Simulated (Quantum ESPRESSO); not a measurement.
## Quadrupole interaction in BaAlSiH (changed cell)

```yaml
crystal:
  lattice:
    - [4.29089, 0.00000, 0.00000]
    - [-2.14544, 3.71602, 0.00000]
    - [0.00000, 0.00000, 5.36780]
  atoms:
    - { symbol: Ba, position: [0.00000, 0.00000, 0.00053] }
    - { symbol: Al, position: [0.66667, 0.33333, 0.46291] }
    - { symbol: Si, position: [0.33333, 0.66667, 0.54299] }
    - { symbol: H, position: [0.66667, 0.33333, 0.13648] }
```
The cell was made here from a computed Materials Project entry: strained by +2 % along the unique axis and by -1 % across it, atoms relaxed (PBE without dispersion, pw.x of a modified build of Quantum ESPRESSO, symmetry kept). The parent is BaAlSiH in P3m1; whether this form has been observed was not checked. Stability against distortions was not tested.

Computed: field gradients by the PAW reconstruction of the field gradient on a scalar-relativistic PBE ground state (Quantum ESPRESSO, JTH datasets), 30 Ha, k-mesh 6×6×4 through Γ.

```tsv
site	site symmetry	Vzz (a.u.)	η_Q	∣C_Q∣ (MHz)
Ba (atom 1)	3m	0.300	0.00	17.2 (¹³⁷Ba)
Al (atom 2)	3m	0.170	0.00	5.85 (²⁷Al)
Si (atom 3)	3m	-0.076	0.00	–
H (atom 4)	3m	0.045	0.00	0.030 (²H)
```

Quadrupole moments taken as inputs (sizes, barn, from the tables of PySCF and pymatgen): ¹³⁷Ba 0.245, ²⁷Al 0.1466, ²H 0.00286.

Principal values are ordered |Vxx| ≤ |Vyy| ≤ |Vzz|, η = (Vxx − Vyy)/Vzz, and C_Q = eQVzz/h is given by its size. Cores are frozen. Against all-electron runs on small test molecules, this scheme's |Vzz| missed by −7 % on Al, −6 % on Si, −3 to +1 % on H. Ba had no test against all-electron runs. Spin–orbit coupling is left out, a limit on Ba.
